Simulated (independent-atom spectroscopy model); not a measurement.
**X-ray reflectivity of SrTiO₃ / InP**

Calculated: specular X-ray reflectivity by Parratt recursion with Névot-Croce roughness and Henke factors; no beam divergence or background; θ is the grazing angle of incidence, not 2θ. Photon energy 10000 eV; layers from the top.

```csv
layer,density (g/cm³),thickness (nm),roughness of its top (nm)
SrTiO₃,4.82,32.9,0.18
InP,4.81,substrate,0.12
```

```tsv
θ (°)	log₁₀ R
0.07	-0.01
0.09	-0.01
0.11	-0.01
0.13	-0.02
0.15	-0.02
0.17	-0.03
0.19	-0.03
0.21	-0.04
0.23	-0.07
0.25	-0.33
0.27	-0.81
0.29	-1.00
0.31	-1.27
0.33	-1.44
0.35	-1.53
0.37	-1.67
0.39	-1.85
0.41	-1.95
0.43	-2.00
0.45	-2.09
0.47	-2.23
0.49	-2.34
0.51	-2.38
0.53	-2.42
0.55	-2.51
0.57	-2.62
0.59	-2.70
0.61	-2.72
0.63	-2.76
0.65	-2.83
0.67	-2.94
0.69	-3.00
0.71	-3.01
0.73	-3.04
0.75	-3.10
0.77	-3.20
0.79	-3.26
0.81	-3.27
0.83	-3.28
0.85	-3.33
```

The reflectivity stays below one half from 0.25° on. Away from its ends the grid shows no minima deeper than 0.02 in log₁₀ R, and log₁₀ R is -3.3 at 0.85°.
